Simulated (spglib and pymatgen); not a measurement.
## GdScO₃: one structure

This cell was written in a non-standard basis with a shifted origin.

```cif
data_Gd4O12Sc4
_chemical_formula_sum 'Gd4 O12 Sc4'
_space_group_name_H-M_alt 'P 1'
_space_group_IT_number 1
_cell_length_a 5.49028
_cell_length_b 7.96256
_cell_length_c 11.25549
_cell_angle_alpha 135.027
_cell_angle_beta 119.195
_cell_angle_gamma 90.000
loop_
_space_group_symop_operation_xyz
  'x, y, z'
loop_
_atom_site_label
_atom_site_type_symbol
_atom_site_fract_x
_atom_site_fract_y
_atom_site_fract_z
_atom_site_occupancy
Gd1 Gd 0.37321 0.40276 0.33397 1
Gd2 Gd 0.25253 0.28208 0.71329 1
Gd3 Gd 0.21481 0.78208 0.21329 1
Gd4 Gd 0.33549 0.90276 0.83397 1
O1 O 0.29143 0.96129 0.07748 1
O2 O 0.61864 0.79076 0.72197 1
O3 O 0.68373 0.72355 0.96978 1
O4 O 0.90429 0.46129 0.57748 1
O5 O 0.72196 0.89408 0.32529 1
O6 O 0.29659 0.85359 0.46978 1
O7 O 0.68373 0.35359 0.96978 1
O8 O 0.29659 0.22355 0.46978 1
O9 O 0.29143 0.33125 0.07748 1
O10 O 0.90429 0.83125 0.57748 1
O11 O 0.96938 0.39408 0.82529 1
O12 O 0.86606 0.29076 0.22197 1
Sc1 Sc 0.79401 0.09242 0.27363 1
Sc2 Sc 0.79401 0.09242 0.77363 1
Sc3 Sc 0.79401 0.59242 0.77363 1
Sc4 Sc 0.79401 0.59242 0.27363 1
```

Problem. Reduce this cell to its standard setting and name the space group.

Solution. Orthorhombic, point group mmm, Pearson symbol oP20; the primitive cell holds 20 atoms. Sites, in one of the equivalent choices of origin:

Space group Pnma (No. 62); a = 5.757 Å, b = 7.963 Å, c = 5.490 Å, α = β = γ = 90.00°

```json
[
 {"atom": "Gd", "site": "4c", "symmetry": ".m.", "x": "0.4397", "y": "0.2500", "z": "0.4811"},
 {"atom": "Sc", "site": "4b", "symmetry": "-1", "x": "0.0000", "y": "0.0000", "z": "0.5000"},
 {"atom": "O", "site": "8d", "symmetry": "1", "x": "0.1961", "y": "0.0650", "z": "0.1936"},
 {"atom": "O", "site": "4c", "symmetry": ".m.", "x": "0.0517", "y": "0.2500", "z": "0.6237"}
]
```

The structure is the DFT-relaxed one (GGA, GGA+U or r2SCAN) of Materials Project entry mp-5690. By spglib and pymatgen, symprec 0.01 Å.
